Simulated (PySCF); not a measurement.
**As2 (SMILES [As]#[As]): values from several kinds of calculation**

```csv
quantity,value,level,conditions
dipole moment,0.00 D,"CAM-B3LYP/def2-TZVPD, PySCF",[1]
dipole moment,0.00 D,"HF/def2-TZVPD, PySCF",[2]
dipole moment,0.00 D,"HF/def2-TZVPD, PySCF",[1]
dipole moment,0.00 D,"PBE/def2-TZVPD, PySCF",[2]
dipole moment,0.00 D,"ωB97X/def2-TZVPD, PySCF",[2]
highest occupied level,-8.54 eV,"CAM-B3LYP/def2-TZVPD, PySCF",[1]
highest occupied level,-9.25 eV,"HF/def2-TZVPD, PySCF",[1]
highest occupied level,-9.20 eV,"HF/def2-TZVPD, PySCF",[2]
highest occupied level,-6.50 eV,"PBE/def2-TZVPD, PySCF",[2]
highest occupied level,-9.42 eV,"ωB97X/def2-TZVPD, PySCF",[2]
mean static polarisability,60.7 bohr³,"CAM-B3LYP/def2-TZVPD, PySCF",[1]
mean static polarisability,62.9 bohr³,"HF/def2-TZVPD, PySCF",[2]
mean static polarisability,62.4 bohr³,"HF/def2-TZVPD, PySCF",[1]
mean static polarisability,61.9 bohr³,"PBE/def2-TZVPD, PySCF",[2]
mean static polarisability,62.3 bohr³,"ωB97X/def2-TZVPD, PySCF",[2]
orbital gap,6.84 eV,"CAM-B3LYP/def2-TZVPD, PySCF",[1]
orbital gap,9.33 eV,"HF/def2-TZVPD, PySCF",[2]
orbital gap,9.42 eV,"HF/def2-TZVPD, PySCF",[1]
orbital gap,3.07 eV,"PBE/def2-TZVPD, PySCF",[2]
orbital gap,8.63 eV,"ωB97X/def2-TZVPD, PySCF",[2]
```

[1] gas phase, geometry B3LYP-D3(BJ)/def2-TZVP. [2] gas phase, geometry PBE-D3(BJ)/def2-TZVP.

Each value carries the errors of the level beside it; levels differ from row to row.
